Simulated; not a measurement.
SiO₂:
```cif
data_O8Si4
_chemical_formula_sum 'Si4 O8'
_space_group_name_H-M_alt 'I-42d'
_space_group_IT_number 122
_space_group_name_Hall 'I -4 2bw'
_cell_length_a 4.94601
_cell_length_b 4.94601
_cell_length_c 7.31351
_cell_angle_alpha 90.000
_cell_angle_beta 90.000
_cell_angle_gamma 90.000
loop_
_atom_site_label
_atom_site_type_symbol
_atom_site_symmetry_multiplicity
_atom_site_Wyckoff_symbol
_atom_site_fract_x
_atom_site_fract_y
_atom_site_fract_z
_atom_site_occupancy
Si1 Si 4 a 0.00000 0.00000 0.00000 1
O1 O 8 d 0.09818 0.25000 0.12500 1
```
(The calculation used a cell of 6 atoms; values per cell refer to that cell.)

Relaxed at zero pressure with DFT-r²SCAN with PAW potentials.

Problem. The volume is lowered by 3 % and shape and atoms relax at that volume. What pressure results, and how do the axes share the change?

Solution. 0.8 GPa; a -1.4 %, b -1.4 %, c -0.2 %; the energy rises by 1 meV/atom.

Problem. The gap sampled on the k-mesh is 6.56 eV before. And after?

Solution. 6.68 eV.

Problem. Give the new structure.

Solution. 
Space group I-42d (No. 122); a = 4.8758 Å, b = 4.8758 Å, c = 7.2999 Å, α = 90.00°, β = 90.00°, γ = 90.00°

```csv
atom,site,symmetry,x,y,z
Si,4a,-4..,0.0000,0.0000,0.0000
O,8d,.2.,0.1087,0.2500,0.1250
```

The phase is kept; no other phase was compared at this pressure.

The workflow started from a Materials Project entry (that database holds measured and hypothetical structures alike); the Crystallography Open Database copy checked does not list it. It is not the phase usual at ambient conditions (space group No. 92, 152, 154). Symmetry was held in the r²SCAN relaxation; its stability against distortions is not shown here.

Potentials: the later of the program's two PAW sets.
